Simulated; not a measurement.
# AuCu3-type GdIr3

Computed with an electronic-structure code (plane waves, PAW, 420 eV cutoff): PBE, scalar-relativistic, collinear spin, Γ-centred 8×8×8 mesh, 0.05 eV Gaussian smearing. The datasets are the program's generated set soft_2.

```
Gd Ir
1.0
     4.07101    0.00000    0.00000
     0.00000    4.07101    0.00000
     0.00000    0.00000    4.07101
Gd Ir
1 3
Direct
  0.00000 0.00000 0.00000
  0.00000 0.50000 0.50000
  0.50000 0.50000 0.00000
  0.50000 0.00000 0.50000
```

This is a trial structure made by placing the elements on a prototype's sites, so it needn't be the stable form.

The geometry is fixed. Moments are started on Gd in several ways. q is the propagation vector of an order in a doubled cell, in units of this cell's reciprocal vectors; doubled cells take an equivalent mesh or are counted from a ferromagnetic run in the same cell, unless said otherwise. Energies count from the first row, the state in which the cell was relaxed.

The starts:
- ferromagnetic
- no spin polarisation
- antiparallel, q = (0, 0, 1/2)
- antiparallel, q = (0, 1/2, 1/2)
- antiparallel, q = (1/2, 1/2, 1/2)

Q: Which start ends lowest?

A: Lowest: antiparallel, q = (1/2, 1/2, 1/2), though «antiparallel, q = (0, 1/2, 1/2)» and «antiparallel, q = (0, 0, 1/2)» lie within 1.3 meV/atom, too near to part.

```json
{"start": "ferromagnetic", "largest typed moment (μB)": "7.56", "ΔE (meV/atom)": "0.0", "gap on the mesh (eV)": "metal", "P (GPa)": "0.0", "final spin moments (μB)": "Gd 6.88"}
{"start": "no spin polarisation", "largest typed moment (μB)": "0.00", "ΔE (meV/atom)": "1819.4", "gap on the mesh (eV)": "metal", "P (GPa)": "-6.3", "final spin moments (μB)": "none"}
{"start": "antiparallel, q = (0, 0, 1/2)", "largest typed moment (μB)": "7.00", "ΔE (meV/atom)": "-0.3", "gap on the mesh (eV)": "metal", "P (GPa)": "-0.1", "final spin moments (μB)": "Gd 6.88, -6.88"}
{"start": "antiparallel, q = (0, 1/2, 1/2)", "largest typed moment (μB)": "7.00", "ΔE (meV/atom)": "-0.8", "gap on the mesh (eV)": "metal", "P (GPa)": "-0.1", "final spin moments (μB)": "Gd 6.88, -6.88"}
{"start": "antiparallel, q = (1/2, 1/2, 1/2)", "largest typed moment (μB)": "7.00", "ΔE (meV/atom)": "-1.6", "gap on the mesh (eV)": "metal", "P (GPa)": "0.0", "final spin moments (μB)": "Gd 6.89, -6.89"}
```

The row without spin polarisation prices the pairing of the open shell's electrons, not a magnetic ordering energy.

Only orders that fit these small cells were tried, so the real crystal's order may be another.

Without a U the 4f levels of Gd lie too near the Fermi level, so their share of the states there, and what hangs on it, is overstated. No spin–orbit coupling, a notable omission for heavy elements. Site moments are of spin, integrated over atomic spheres.

Run times: 7 of the runs behind this (inputs of 4 to 8 atoms) took 4.7 to 54 s of wall time each (median 22 s), on 2 threads of Arm Neoverse V1. Launch command: `dft run input.yaml --threads 2 --pin off --max-ram 2662MiB --backend cpu --events-out ev --progress --plain --runs-dir out`. The hosts were shared, and the program was a development build.
